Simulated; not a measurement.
Here is the system:

C:
```
CELL_PARAMETERS angstrom
      2.30545     4.57409     0.00000
     -2.30545     4.57409     0.00000
     -1.55353     0.00000     3.24490
ATOMIC_POSITIONS crystal
  C  0.78483 0.82388 0.44850
  C  0.21517 0.17612 0.55150
  C  0.82388 0.78483 0.05150
  C  0.17612 0.21517 0.94850
  C  0.09337 0.56924 0.87869
  C  0.90663 0.43076 0.12131
  C  0.56924 0.09337 0.62131
  C  0.43076 0.90663 0.37869
```

This is the PBEsol-relaxed structure. x, y and z are the axes in which the lattice vectors are written.

Question: All from PBEsol (plane waves, PAW), unless another level is named. Predict the elastic constants (relaxed ions, GPa).

Answer: C11 = 351, C22 = 12.0, C33 = 623, C12 = 3.2, C13 = 80.1, C23 = 2.4, C44 = 2.1, C55 = 281, C66 = -1.9, C15 = -114, C25 = -0.2, C35 = -82.8, C46 = -2.1.

Question: Give the highest zone-centre frequency.

Answer: 1315 cm⁻¹.

Space group C2/c. The start of the workflow was typed in or built on a structure type; neither database checked (COD, Materials Project) lists it. It is not the phase usual at ambient conditions (space group No. 194, 227). The cell was relaxed with PBEsol under the symmetry of its start. At this level the phase is mechanically unstable. The volume moved by 100 % from the start of the relaxation.

Potentials: the earlier of the program's two PAW sets. The files were generated under PBE; for other functionals the program regenerates the frozen cores, and for LDA and PBEsol the local potential too.
